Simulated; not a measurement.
CaGaN, vacancy hop by nudged elastic band

The command:

```bash
dft run input.yaml --threads 4 --pin off --max-ram 8192MiB --backend cpu --events-out ev --progress --plain --runs-dir out
```

The input file (plane waves):

```yaml
crystal:
  lattice:
    - [7.082644, 0.0, 0.0]
    - [0.0, 7.082644, 0.0]
    - [0.0, 0.0, 7.497286]
  atoms:
    - { symbol: Ga, position: [0.00186048, 0.24935445, 0.07873199] }
    - { symbol: Ga, position: [0.25212566, 9.703e-05, 0.91822883] }
    - { symbol: Ca, position: [-0.00591383, 0.24749307, 0.64988809] }
    - { symbol: Ca, position: [0.25027799, 0.00157689, 0.35023225] }
    - { symbol: "N", position: [-0.00103925, 0.25010296, 0.33082986] }
    - { symbol: "N", position: [0.25133659, -0.00490833, 0.66672889] }
    - { symbol: Ga, position: [0.00039466, 0.74828874, 0.08045273] }
    - { symbol: Ga, position: [0.25318177, 0.50318875, 0.91489416] }
    - { symbol: Ca, position: [0.00262515, 0.74872478, 0.65047986] }
    - { symbol: Ca, position: [0.2541723, 0.49484063, 0.34990679] }
    - { symbol: "N", position: [0.00134917, 0.75604822, 0.32627486] }
    - { symbol: "N", position: [0.24831081, 0.49950554, 0.66891488] }
    - { symbol: Ga, position: [0.49760478, 0.24640363, 0.08012689] }
    - { symbol: Ga, position: [0.75097348, 0.00172616, 0.91423076] }
    - { symbol: Ca, position: [0.50094254, 0.25155928, 0.65508976] }
    - { symbol: Ca, position: [0.75007746, 0.00636136, 0.35383043] }
    - { symbol: "N", position: [0.50117416, 0.24604531, 0.33057923] }
    - { symbol: Ga, position: [0.49752906, 0.74879836, 0.08616304] }
    - { symbol: Ga, position: [0.75008886, 0.5017897, 0.91304954] }
    - { symbol: Ca, position: [0.500948, 0.74835958, 0.65139034] }
    - { symbol: Ca, position: [0.74783223, 0.49912711, 0.34698992] }
    - { symbol: "N", position: [0.49862213, 0.74710684, 0.33079525] }
    - { symbol: "N", position: [0.75214957, 0.50158332, 0.66488611] }
kpoints:
  mp_grid: { grid: [2, 2, 2] }
magnetization:
  spin_polarized: false
scf:
  occupations: { method: cold, width: 0.15 }
hamiltonian:
  pseudopotentials: { kind: paw }
  xc: pbe
basis:
  ecutwfc: 420
neb:
  images: 5
  relax_end_points: true
  climbing: true
  f_tol: 0.1
  max_iterations: 40
  order_check: false
  final_atoms:
    - { symbol: Ga, position: [0.00186048, 0.24935445, 0.07873199] }
    - { symbol: Ga, position: [0.25212566, 9.703e-05, 0.91822883] }
    - { symbol: Ca, position: [-0.00591383, 0.24749307, 0.64988809] }
    - { symbol: Ca, position: [0.25027799, 0.00157689, 0.35023225] }
    - { symbol: "N", position: [-0.00103925, 0.25010296, 0.33082986] }
    - { symbol: "N", position: [0.25133659, -0.00490833, 0.66672889] }
    - { symbol: Ga, position: [0.00039466, 0.74828874, 0.08045273] }
    - { symbol: Ga, position: [0.25318177, 0.50318875, 0.91489416] }
    - { symbol: Ca, position: [0.00262515, 0.74872478, 0.65047986] }
    - { symbol: Ca, position: [0.2541723, 0.49484063, 0.34990679] }
    - { symbol: "N", position: [-0.24844604, 1.0020243, 0.66757592] }
    - { symbol: "N", position: [0.24831081, 0.49950554, 0.66891488] }
    - { symbol: Ga, position: [0.49760478, 0.24640363, 0.08012689] }
    - { symbol: Ga, position: [0.75097348, 0.00172616, 0.91423076] }
    - { symbol: Ca, position: [0.50094254, 0.25155928, 0.65508976] }
    - { symbol: Ca, position: [0.75007746, 0.00636136, 0.35383043] }
    - { symbol: "N", position: [0.50117416, 0.24604531, 0.33057923] }
    - { symbol: Ga, position: [0.49752906, 0.74879836, 0.08616304] }
    - { symbol: Ga, position: [0.75008886, 0.5017897, 0.91304954] }
    - { symbol: Ca, position: [0.500948, 0.74835958, 0.65139034] }
    - { symbol: Ca, position: [0.74783223, 0.49912711, 0.34698992] }
    - { symbol: "N", position: [0.49862213, 0.74710684, 0.33079525] }
    - { symbol: "N", position: [0.75214957, 0.50158332, 0.66488611] }
```

Origin of the cell: a database entry, scaled a little.

The cell is 2×2×1 cells of CaGaN with one N taken out; atom 11 (N) hops into the empty site, 3.57 Å away before the end points are relaxed. All atoms were shaken by about 0.02 Å first.

Output (shortened):

```
Warning: neb: disabling space-group detection — the band's intermediate images generally break the endpoint symmetry, so no spatial operation reduces the k-mesh or symmetrises the density, ex […]
Pseudopotentials: kind: paw
Pseudopotential: Ga, paw, valence charge 13, recommended cutoff 420 eV (normal), Ga.paw
Pseudopotential: Ca, paw, valence charge 10, recommended cutoff 420 eV (normal), Ca.paw
Pseudopotential: N, paw, valence charge 5, recommended cutoff 420 eV (normal), N.paw
Functional definition: PBE
  exchange = pbe_x(kappa = kappa, mu = beta*pi^2/3)
  correlation = pbe_c(beta = beta)
parallel-image band execution: 4 concurrent image workers
NEB image 0
Crystal: 23 atoms, lattice volume = 376.093 Å³
Basis set: ecut = 420 eV, 7373 PW (Γ), exchange–correlation on 96×96×108 points (8 copies of the dense FFT grid, shifted against one another)
[… 9 lines left out …]
Initial density: superposition of atomic densities (neutral atoms: chi_scale 0, normalization atom), corrected by the library's trained network
Functional: x = pbe(κ = 0.804, μ = 0.219515), c = pbe(β = 0.066725)
SCF iter   1: F=—  HF=-47502.327756 eV  Δρ=2.10e-3  dr2=3.61e-2
SCF iter   2: F=—  HF=-47502.327833 eV  S|Δr|=    0.00e0  Δρ=1.24e-3  dr2=1.33e-2
SCF iter   3: F=—  HF=-47502.327308 eV  S|Δr|=    0.00e0  Δρ=9.46e-4  dr2=5.41e-3
[… 5 lines left out …]
SCF iter   9: F=—  HF=-47502.326119 eV  S|Δr|=    0.00e0  Δρ=8.93e-6  dr2=5.97e-7
SCF iter  10: F=—  HF=-47502.326119 eV  S|Δr|=    0.00e0  Δρ=2.67e-6  dr2=1.02e-7
SCF iter  11: F=-47502.326119 eV  HF=-47502.326119 eV  S|Δr|=    0.00e0  Δρ=1.78e-6  dr2=2.22e-8
NEB iter   1: max|band force component| = 5.481e0 eV/Å  barrier→ = 6.4147 eV  barrier← = 6.4147 eV  Δτ_max = 0.1994 Å  (74 SCF iters)
NEB iter   2: max|band force component| = 2.100e0 eV/Å  barrier→ = 4.7766 eV  barrier← = 4.7766 eV  Δτ_max = 0.1537 Å  (57 SCF iters)
NEB iter   3: max|band force component| = 7.370e-1 eV/Å  barrier→ = 3.7274 eV  barrier← = 3.7274 eV  Δτ_max = 0.0865 Å  (58 SCF iters)
NEB iter   4: max|band force component| = 3.507e-1 eV/Å  barrier→ = 3.4814 eV  barrier← = 3.4814 eV  CI = image 3  Δτ_max = 0.0413 Å  (46 SCF iters)
NEB iter   5: max|band force component| = 1.547e-1 eV/Å  barrier→ = 3.4612 eV  barrier← = 3.4612 eV  CI = image 3  Δτ_max = 0.0169 Å  (41 SCF iters)
NEB iter   6: max|band force component| = 4.601e-2 eV/Å  barrier→ = 3.4559 eV  barrier← = 3.4559 eV  CI = image 3  Δτ_max = 0.0000 Å  (34 SCF iters)
--- NEB band (7 images, 6 band iterations, 310 SCF iterations, 83 more in tests of the images' electronic states and relaxations of end points) ---
  forward barrier  = 3.455877 eV
  backward barrier = 3.455885 eV
  lagrangian_above_aufbau_ev (what the smearing adds, to first order; not taken off the barriers): saddle image -0.005518 eV, end points +0.000979 and +0.000398 eV
  climbing image's point = of an order that was not read
  energies are F+E_penalty+E_count in eV, relative to image 0
  image     s (Å)  Δ vs image 0  max|band force component| (eV/Å)
      0    0.0000      0.000000                                 —
      1    0.6908      0.657983                          4.601e-2
      2    1.3818      2.497885                          4.243e-2
  *   3    2.0730      3.455877                          3.366e-2
      4    2.7641      2.498445                          4.242e-2
      5    3.4549      0.658873                          4.589e-2
      6    4.1455     -0.000008                                 —
```

The converged band:

```tsv
image	path over all atoms (Å)	ΔF (eV)	N x	y	z (Å)
0	0.00	0.000	-0.01	5.33	2.49
1	0.69	0.658	-0.27	5.58	2.77
2	1.38	2.498	-0.55	5.86	3.26
3	2.07	3.456	-0.88	6.19	3.74
4	2.76	2.498	-1.21	6.53	4.23
5	3.45	0.659	-1.50	6.81	4.72
6	4.15	0.000	-1.75	7.06	5.00
```

Highest image (3), forces in eV/Å:

```xyz
23
Lattice="7.083 0.000 0.000 0.000 7.083 0.000 0.000 0.000 7.497" Properties=species:S:1:pos:R:3:forces:R:3 pbc="T T T" image=3
Ga    0.049    1.875    0.564   -0.003    0.003   -0.019
Ga    1.880    0.044    6.923    0.003   -0.003    0.019
Ca    0.010    1.622    4.783    0.009    0.001   -0.002
Ca    1.626    0.005    2.703    0.001    0.010    0.002
N    -0.051    1.965    2.425    0.009   -0.034    0.007
N     1.970   -0.056    5.061   -0.034    0.009   -0.007
Ga   -0.012    5.323    0.605    0.000    0.000    0.006
Ga    1.861    3.450    6.887    0.002   -0.002    0.003
Ca    0.203    5.108    5.216   -0.008    0.008    0.019
Ca    1.812    3.499    2.643   -0.014    0.014    0.012
N    -0.883    6.195    3.743    0.000    0.000    0.000
N     1.860    3.451    4.996    0.007   -0.007   -0.021
Ga    3.455    1.857    0.599   -0.002    0.002   -0.004
Ga    5.328   -0.016    6.882    0.000    0.000   -0.005
Ca    3.504    1.807    4.843    0.014   -0.014   -0.012
Ca    5.113    0.198    2.271    0.008   -0.008   -0.019
N     3.456    1.855    2.490   -0.007    0.007    0.021
Ga    3.436    5.262    0.564   -0.003    0.003   -0.019
Ga    5.267    3.431    6.923    0.003   -0.003    0.019
Ca    3.690    5.302    4.783   -0.001   -0.009   -0.002
Ca    5.307    3.685    2.703   -0.010   -0.001    0.002
N     3.346    5.362    2.425    0.034   -0.009    0.007
N     5.367    3.341    5.061   -0.009    0.034   -0.007
```

Barrier of this path: 3.46 eV forwards, 3.46 eV backwards, after 6 band iterations.

Caveats: no moments, though an odd count or open d shells may carry them; the k mesh is coarse if the cell is a metal; a small cell with a neutral vacancy and no spin, whose shape can make like sites unlike; the cell is held at a rescaled volume, and strain moves barriers; the hop was drawn among near neighbours and need not be the easiest path; few images and a loose tolerance, and neither the top nor the ends were tested for their order.

Time: 7.4 min on 4 threads of Arm Neoverse V1, on a shared host, peak memory 2.6 GiB, from the program's own first density.
